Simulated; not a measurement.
Phonons of a relaxed structure of MgB₂ by density-functional perturbation theory (low response-accuracy setting, no LO–TO term) at Γ and zone-boundary points with q components 0 or ½ of the primitive reciprocal vectors. All values below come from PBEsol (plane waves to 420 eV, PAW, scalar-relativistic). Γ-centred k-mesh 18×18×14, Fermi–Dirac smearing 0.05 eV. The values are rounded to 5 cm⁻¹; in metals and narrow-gap cells they move by 10 % and more with mesh and smearing.

```
CELL_PARAMETERS angstrom
      3.06326     0.00000     0.00000
     -1.53163     2.65286     0.00000
      0.00000     0.00000     3.49986
ATOMIC_POSITIONS crystal
  Mg 0.00000 0.00000 0.00000
  B  0.66667 0.33333 0.50000
  B  0.33333 0.66667 0.50000
```

Space group P6/mmm (No. 191), AFLOW prototype AB2_hP3_191_a_d (C32, as in AlB2).

| q | wavenumbers (cm⁻¹; i marks imaginary) |
|---|---|
| Γ | 0 (×3), 340 (×2), 410, 610 (×2), 695 |
| M (½, 0, 0) | 260, 270, 335, 425, 460, 495, 735 (×2), 760 |
| A (0, 0, ½) | 230 (×2), 235 (×2), 330, 390, 555 (×2), 640 |
| L (½, 0, ½) | 260, 275, 310, 465, 490, 525, 755, 760, 765 |

**Question.** What do these wavenumbers say about the structure?

**Answer.** No instability shows at these points (nothing beyond 15i cm⁻¹, the threshold used here). Other wavevectors were not sampled, so this does not prove stability.

No spin polarisation in the result.

The first start was generated by placing the elements on the sites of a structure type. A measured structure of MgB2 has the same space group, P6/mmm (No. 191); the sites were not compared with it.
